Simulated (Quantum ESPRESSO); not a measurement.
```
GaAlN2
1.0
    3.14297     0.00000     0.00000
    0.00000     3.14297     0.00000
    0.00000     0.00000     4.42389
N Al Ga
2 1 1
Direct
  0.50000   0.00000   0.73955
  0.00000   0.50000   0.26045
  0.50000   0.50000   0.50000
  0.00000   0.00000   0.00000
```

Cell and atoms were relaxed with PBEsol from Materials Project entry mp-1008556, within its symmetry.

Question: What does PBE (pw.x of Quantum ESPRESSO, ONCV potentials, no spin-orbit coupling) give for the electronic structure near the Fermi level?

Answer: The PBE gap is direct, 2.86 eV at Γ. Spin-orbit splittings are left out.

The structure is a Materials Project entry; no match was found in the copy of COD used, and its stability was not checked.
